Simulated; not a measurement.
# RaSi (CsCl-type structure)

Level of theory: DFT, PBE, scalar-relativistic, no spin polarisation; plane waves to 600 eV with PAW datasets, Γ-centred 8×8×8 mesh, 0.05 eV Gaussian smearing; PAW files: the program's generated set soft_2.

```cif
data_structure
_symmetry_space_group_name_H-M 'P 1'
_symmetry_Int_Tables_number 1
_cell_length_a 4.1225
_cell_length_b 4.1225
_cell_length_c 4.1225
_cell_angle_alpha 90.000
_cell_angle_beta 90.000
_cell_angle_gamma 90.000
_cell_volume 70.06
loop_
_atom_site_label
_atom_site_type_symbol
_atom_site_fract_x
_atom_site_fract_y
_atom_site_fract_z
_atom_site_occupancy
Ra1 Ra 0.00000 0.00000 0.00000 1
Si1 Si 0.50000 0.50000 0.50000 1
```

The start was a prototype's sites filled with these elements, not a measured cell.

The cell above was scaled in volume, its shape and atoms being fixed by the lattice's symmetry. Energies are counted from the cell above.

The cell is relaxed to zero pressure at this level.

| V (Å³/atom) | ΔE (meV/atom) | P from the stress (GPa) |
| --- | --- | --- |
| 33.104 | 10.24 | 1.76 |
| 33.630 | 5.34 | 1.23 |
| 34.330 | 1.34 | 0.59 |
| 35.031 | 0.00 | 0.00 |
| 35.732 | 1.12 | -0.54 |
| 36.432 | 4.53 | -1.03 |
| 37.483 | 13.51 | -1.70 |
| 38.534 | 26.55 | -2.26 |

Q: Do the energies and the pressures agree? Compare −ΔE/ΔV between neighbouring points (1 meV/Å³ = 0.1602 GPa) with the mean of their pressures.

A: 
```tsv
interval (Å³/atom)	−ΔE/ΔV (GPa)	mean P (GPa)
33.10 to 33.63	1.5	1.5
33.63 to 34.33	0.9	0.9
34.33 to 35.03	0.3	0.3
35.03 to 35.73	-0.3	-0.3
35.73 to 36.43	-0.8	-0.8
36.43 to 37.48	-1.4	-1.4
37.48 to 38.53	-2.0	-2.0
```
They differ by 0.01 GPa at most.

Q: What do the two routes give for V0, B0 and B0′?

A: A third-order Birch–Murnaghan fit of the energies: V0 = 35.05 Å³/atom, B0 = 28 GPa, B0′ = 3.3. A polynomial of P in ln V, with B = −dP/d ln V at P = 0: V0 = 35.03 Å³/atom, B0 = 28 GPa, B0′ = 3.4.

B0·V0 = 28.1 GPa × 35.05 Å³ = 6.15 eV/atom sets the scale: near the minimum ΔE ≈ ½ B0 V0 x², with x = V/V0 − 1, and a pressure of 0.28 GPa squeezes the volume by about 1 %. At the ends of the curve: x = −5.5 % predicts 9.5 meV/atom and the run gives 10.2; x = +9.9 % predicts 30.4 meV/atom and the run gives 26.5. Compression costs more and expansion less than the parabola says, since the crystal stiffens as it shrinks; B0′ measures that.

For elements this heavy, spin–orbit coupling would shift levels and gaps; it isn't included here. The run is a metal.

Timing: 8 of the runs behind this (PBE single point; inputs of 2 atoms) took 2.2 to 14 s of wall time each (median 2.3 s), on 2 threads (processor not recorded). Launch command: `dft run input.yaml --threads 2 --pin off --max-ram 3072MiB --backend cpu --events-out ev --progress --plain --runs-dir out`. The program was a development build.
